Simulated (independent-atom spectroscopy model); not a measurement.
Simulated: refractive index n = 1 − δ + i β from Henke atomic scattering factors, independent atoms; the tables cover 30 eV to 30 keV.

The intended calculation: Th₂B₁₅, density 5.958 g/cm³, photon energy 2293.2 eV.

**Question.** This was typed. What does the program do?

```yaml
formula: Th2B15
density: 5.958   # g/cm3
photon_energy: 2.2932   # eV
```

**Answer.** It refuses the input: photon energy outside the tables. The energy was typed in keV where eV is read. The sound input gives δ = 1.583e-04 and β = 2.728e-05.
